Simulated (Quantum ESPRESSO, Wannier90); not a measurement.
## NbN (P-6m2): Wannier90 run

Cell from Materials Project (mp-2634), symmetrised, no further relaxation. COD (Crystallography Open Database) has the formula in 4 space groups, this one among them (matched by group alone). Computed values, not measurements, from LDA: Quantum ESPRESSO (norm-conserving PseudoDojo potentials, cutoff 68 Ry, no spin polarisation, no spin-orbit coupling) on a Γ-centred 12×12×10 mesh, then Wannier90. Density: 12×12×10 mesh, cold smearing 0.01 Ry.

```
begin unit_cell_cart
ang
    2.9720500860    0.0000000000    0.0000000000
   -1.4860250430    2.5738708758    0.0000000000
    0.0000000000    0.0000000000    2.8996700000
end unit_cell_cart
mp_grid = 12 12 10
```

Q: Which shells of neighbouring k-points and which b-vectors and weights does Wannier90 pick for this cell and mesh?

A: 
```
 *---------------------------------- K-MESH ----------------------------------*
 +----------------------------------------------------------------------------+
 |                    Distance to Nearest-Neighbour Shells                    |
 |                    ------------------------------------                    |
 |          Shell             Distance (Ang^-1)          Multiplicity         |
 |          -----             -----------------          ------------         |
 |             1                   0.203429                      6            |
 |             2                   0.216686                      2            |
 |             3                   0.297214                     12            |
 |             4                   0.352349                      6            |
 |             5                   0.406857                      6            |
 |             6                   0.413645                     12            |
 |             7                   0.433372                      2            |
 |             8                   0.460962                     12            |
       ... (lines left out)
 +----------------------------------------------------------------------------+
 | The b-vectors are chosen automatically                                     |
 | The following shells are used:                       1,  2                 |
 +----------------------------------------------------------------------------+
 |                        Shell   # Nearest-Neighbours                        |
 |                        -----   --------------------                        |
 |                          1               6                                 |
 |                          2               2                                 |
 +----------------------------------------------------------------------------+
 | Completeness relation is fully satisfied [Eq. (B1), PRB 56, 12847 (1997)]  |
 +----------------------------------------------------------------------------+
 |                  b_k Vectors (Ang^-1) and Weights (Ang^2)                  |
 |                  ----------------------------------------                  |
 |            No.         b_k(x)      b_k(y)      b_k(z)        w_b           |
 |            ---        --------------------------------     --------        |
 |             1         0.000000    0.203429    0.000000     8.054805        |
 |             2         0.176174    0.101714    0.000000     8.054805        |
 |             3         0.000000   -0.203429    0.000000     8.054805        |
 |             4         0.176174   -0.101714    0.000000     8.054805        |
 |             5        -0.176174   -0.101714    0.000000     8.054805        |
 |             6        -0.176174    0.101714    0.000000     8.054805        |
 |             7         0.000000    0.000000    0.216686    10.648965        |
 |             8         0.000000    0.000000   -0.216686    10.648965        |
```
